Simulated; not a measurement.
An unnamed-code run. Input:

Unnamed-code input:
```yaml
crystal:
  lattice:
    - [0.0, 2.5496492504, 2.5496492504]
    - [2.5496492504, 0.0, 2.5496492504]
    - [2.5496492504, 2.5496492504, 0.0]
  atoms:
    - { symbol: Ni, position: [0.0, 0.0, 0.0], spin: 0.83 }
    - { symbol: Ni, position: [0.25, 0.25, 0.25], spin: 0.83 }
kpoints:
  mp_grid: { grid: [14, 14, 14] }
  band_path:
    path:
      - [[0.0, 0.0, 0.0], [0.5, 0.0, 0.5], [0.625, 0.25, 0.625]]  # Γ-X-U
      - [[0.375, 0.375, 0.75], [0.0, 0.0, 0.0], [0.5, 0.5, 0.5], [0.5, 0.25, 0.75], [0.5, 0.0, 0.5]]  # K-Γ-L-W-X
    npoints: 18
basis: { xc_grid: 2 }
hamiltonian:
  xc: pbe
  pseudopotentials: { kind: paw }
magnetization: { spin_polarized: true }
scf:
  n_extra_bands: 9
  convergence: { dr2_threshold: 0.0000000001 }
  occupations: { method: gaussian, width: 0.1 }
checkpoint: { write: metal.run }
output:
  forces: true
  stress: true
  eigenvalues: true
  cutoff_correction: 700 eV
  dos:
    e_range: [-15.0, 12.0]
    de: 0.05
    nscf_kmesh: { grid: [21, 21, 21] }
    projected: { site_lists: { cell: [Ni] } }
```

Output (shortened):

```
Pseudopotentials: kind: paw
Pseudopotential: Ni, paw, valence charge 18
Functional definition: PBE
Crystal: 2 atoms, lattice volume = 33.149 Å³
Basis set: ecut = 420 eV, 645 PW (Γ), exchange–correlation on 50×50×50 points (8 copies of the dense FFT grid, shifted against one another)
Bands: 27, of which v1, the nominal top of the filled ones, is band 18 counted from 1 (17 counted from 0)
Symmetry: 48 space group operations
Space group: Fd-3m (ITA 227), of the structure as read, at distance tolerance 3.2e-5 Å
k-points: 104 of 2744
Initial density: superposition of atomic densities (chi_scale 0.1, normalization cell)
Starting moments: Σ|m| = 1.66 μB on 2 of 2 sites
Initial wavefunctions: pseudopotential atomic-orbital guess
Eigensolver: davidson
Functional: x = pbe(κ = 0.804, μ = 0.2195149727645171), c = pbe(β = 0.06672455060314922)
iter 1 solved again at ethr=4.84e-4 eV; its pass at ethr=3.10e-3 eV (dr2=1.74e-1 eV) is discarded
SCF iter   1: F=—  HF=-11674.890939 eV  |F-HF|=—  |Δ(HF+E_count)|=         —  Δρ=4.87e-2 (↑3.22e-2 ↓4.87e-2)  dr2=1.77e-1  dr2_m=4.42e-1  M=1.944 μB ∫|m|=2.072 μB  β_m=0.30  ethr=4.84e-4  ⟨swp⟩=1.4  Hψ=30661  notcnv=0
Mixer restart at iter 1: flushing history
all-band conjugate gradients solve this SCF's bands
preconditioner: auto → Kerker (q_TF=auto, 2.766 Å⁻¹)
spin=Collinear: Kerker preconditioning applied to the charge; magnetization (m = ρ↑ − ρ↓) channel mixes plain (no charge-response kernel on spin).
SCF iter   2: F=—  HF=-11675.397597 eV  |F-HF|=—  |Δ(HF+E_count)|=   5.07e-1  Δρ=3.28e-2 (↑3.28e-2 ↓1.24e-2)  dr2=3.40e-1  dr2_m=9.02e-2  M=1.771 μB ∫|m|=1.918 μB  β_m=0.40  ethr=4.84e-4  ⟨swp⟩=2.4  Hψ=8379  notcnv=0
SCF iter   3: F=—  HF=-11676.230650 eV  |F-HF|=—  |Δ(HF+E_count)|=   8.33e-1  Δρ=2.09e-2 (↑2.09e-2 ↓1.13e-2)  dr2=3.04e-1  dr2_m=1.55e-2  M=1.704 μB ∫|m|=1.864 μB  β_m=0.70  ethr=4.84e-4  ⟨swp⟩=2.4  Hψ=9606  notcnv=0  defer=107
SCF iter   4: F=—  HF=-11677.086510 eV  |F-HF|=—  |Δ(HF+E_count)|=   8.56e-1  Δρ=2.70e-2 (↑1.43e-2 ↓2.70e-2)  dr2=4.64e-1  dr2_m=1.35e-2  M=1.567 μB ∫|m|=1.743 μB  β_m=0.75  ethr=4.84e-4  ⟨swp⟩=2.5  Hψ=8982  notcnv=0  defer=364
SCF iter   5: F=—  HF=-11677.015223 eV  |F-HF|=—  |Δ(HF+E_count)|=   7.13e-2  Δρ=9.64e-3 (↑9.64e-3 ↓8.87e-3)  dr2=5.00e-2  dr2_m=7.49e-5  M=1.595 μB ∫|m|=1.782 μB  β_m=0.88  ethr=4.84e-4  ⟨swp⟩=3.1  Hψ=10725  notcnv=0  defer=504
SCF iter   6: F=—  HF=-11677.045556 eV  |F-HF|=—  |Δ(HF+E_count)|=   3.03e-2  Δρ=3.58e-3 (↑3.58e-3 ↓2.22e-3)  dr2=1.24e-2  dr2_m=1.82e-4  M=1.601 μB ∫|m|=1.788 μB  β_m=0.85  ethr=1.39e-4  ⟨swp⟩=2.0  Hψ=10081  notcnv=0  defer=630
SCF iter   7: F=—  HF=-11677.043410 eV  |F-HF|=—  |Δ(HF+E_count)|=   2.15e-3  Δρ=1.48e-3 (↑1.48e-3 ↓1.39e-3)  dr2=5.31e-4  dr2_m=5.55e-4  M=1.612 μB ∫|m|=1.800 μB  β_m=0.93  ethr=3.45e-5  ⟨swp⟩=1.0  Hψ=5748  notcnv=0  defer=630
SCF iter   8: F=—  HF=-11677.043403 eV  |F-HF|=—  |Δ(HF+E_count)|=   7.61e-6  Δρ=9.43e-4 (↑5.84e-4 ↓9.43e-4)  dr2=5.57e-5  dr2_m=1.66e-4  M=1.615 μB ∫|m|=1.803 μB  β_m=0.96  ethr=1.48e-6  ⟨swp⟩=2.3  Hψ=7572  notcnv=0  defer=630
SCF iter  13: F=-11677.043412 eV  HF=-11677.043412 eV  |F-HF|=7.28e-12  |Δ(HF+E_count)|=  2.18e-11  Δρ=1.58e-7 (↑6.25e-8 ↓1.58e-7)  dr2=1.02e-11  dr2_m=7.73e-13  M=1.616 μB ∫|m|=1.804 μB  ethr=1.00e-12  ⟨swp⟩=7.8  Hψ=26497  notcnv=0
SCF 1 converged in 13 iterations: F = -11677.043412 eV  dr2 = 1.02e-11
NSCF: frozen V_eff on 110 k-points
NSCF: frozen V_eff on 286 k-points
SCF converged after 13 iterations
Magnetization: 1.6158 μB (18.8079 up, 17.1921 down)
Absolute magnetization: 1.8059 μB (∫|ρ↑−ρ↓|, with the PAW one-centre terms)
Spin contamination: 0.0214 ħ² per cell (⟨S²⟩ above its minimum at these occupations)
Per-site moments (μB) at R_I (Å): [(0.8442079470941495, 0.9108251714043699), (0.8442079470941503, 0.9108251714043699)]
Free energy (F): -11677.043412 eV
Harris-Foulkes:  -11677.043412 eV  (|F-HF|=7.28e-12)
Internal energy: -11677.025761 eV  (E = F + TS)
E sigma→0 (E₀):  -11677.034586 eV
Entropy (-TS):   -0.017651 eV (-8.826 meV/atom)
Estimated correction to a cutoff of 700 eV: -0.005216 eV
Fermi energy:    10.459785 eV
--- Per-component energies (eV) ---
  E_band       = -844.746692
  E_kinetic    = 562.642960
  E_local      = -8905.015832  (includes V_loc(G=0)·N_el)
  E_nonlocal   = 1277.690361
  E_hartree    = 3746.920391
  E_xc         = -165.975858
  E_vxc        = -213.705722  (∫ρ·V_xc dr)
  E_paw        = -3264.762835  (= ΣΔE_a)
  E_vpaw       = -1060.200868  (= ΣTr[D̂ρ^β])
  E_aug_tail   = 0.001239  (compensation charges beyond the density's cutoff)
  E_ewald      = -4928.526188
  E_smearing   = -0.017651  (= −TS)
  E_closure    = 0.000000  (closes the sum)
  Σ components = -11677.043412   (vs F -11677.043412, Δ=0.00e0)
  [band-id]    e_kinetic+e_local+e_nonlocal+2·e_hartree+e_vxc+e_vpaw+e_augmentation_tail = -844.747080   (vs E_band -844.746692, Δ=-3.88e-4)
--- Forces (eV/Å), atoms counted from 1 ---
  atom   1  Ni     0.00000000     0.00000000     0.00000000
  atom   2  Ni     0.00000000     0.00000000     0.00000000
  max |Σ_I F_I| component: 4.16e-17 eV/Å
--- Stress (GPa, compression-positive) ---
        0.014008       0.000000       0.000000
        0.000000       0.014008       0.000000
        0.000000       0.000000       0.014008
  P = ⅓ Tr σ = 0.0140 GPa (0.140 kbar)
  The stress holds the Pulay correction. Without it, at fixed plane waves, as pw.x and ABINIT print it: P = -0.0359 GPa
  The stress includes an estimate of the error left by incomplete SCF convergence (largest component 0.0002 GPa).
--- Band table (eV; the first three rows and the last of 208) ---
  k-point 0 ↑: bands = ["-93.3877", "-93.2899", "-53.8334", "-53.8334", "-53.8334", "-53.6288", "-53.6288", "-53.6288", "3.8333", "7.2585", "7.2585", "7.2823", "7.2823", "7.2823", "8.7048", "8.7048", "8.7048", "9.6553", "9.6553", "22.0104", "22.0104", "22.0104", "22.5709", "22.5709", "22.5709", "24.9512", "25.0230"]
  k-point 1 ↑: bands = ["-93.3868", "-93.2908", "-53.8345", "-53.8345", "-53.8329", "-53.6294", "-53.6277", "-53.6277", "3.9243", "7.1772", "7.1772", "7.2857", "7.3814", "7.3814", "8.6782", "8.7012", "8.7012", "9.6549", "9.6549", "20.2785", "21.4025", "21.4025", "23.2456", "23.2456", "23.3377", "25.1093", "25.7590"]
  k-point 2 ↑: bands = ["-93.3841", "-93.2934", "-53.8374", "-53.8374", "-53.8315", "-53.6312", "-53.6248", "-53.6248", "4.1933", "7.1152", "7.1152", "7.2980", "7.4878", "7.4878", "8.6038", "8.6992", "8.6992", "9.6516", "9.6516", "18.1980", "20.6779", "20.6779", "23.2915", "24.0480", "24.0480", "25.1757", "26.2214"]
  k-point 103 ↓: bands = ["-92.2875", "-92.2875", "-52.8559", "-52.8559", "-52.7095", "-52.7095", "-52.5621", "-52.5621", "7.5025", "7.5025", "8.1504", "8.1504", "8.7276", "8.7276", "9.0946", "9.0946", "10.7476", "10.7476", "12.1693", "12.1693", "13.2923", "13.2923", "23.4986", "23.4986", "26.5093", "26.5093", "34.7015"]
  band table: 27 of 27 bands, residual norms ≤ 1.0e-3 eV
```

Cost: roughly 60 core-seconds on shared cores.

The start of the workflow was typed in or built on a structure type; neither database checked (COD, Materials Project) lists it. It is not the phase usual at ambient conditions (space group No. 225). The cell was relaxed with PBE under the symmetry of its start; its stability against distortions is not shown here. Spin order of the final state: ferromagnetic, chosen from 4 collinear starts compared on coarse meshes (ties went to the first, and starts can fall back to one state), not a proven ground state.

Potentials: the later of the program's two PAW sets.

The unnamed code is a plane-wave DFT program.
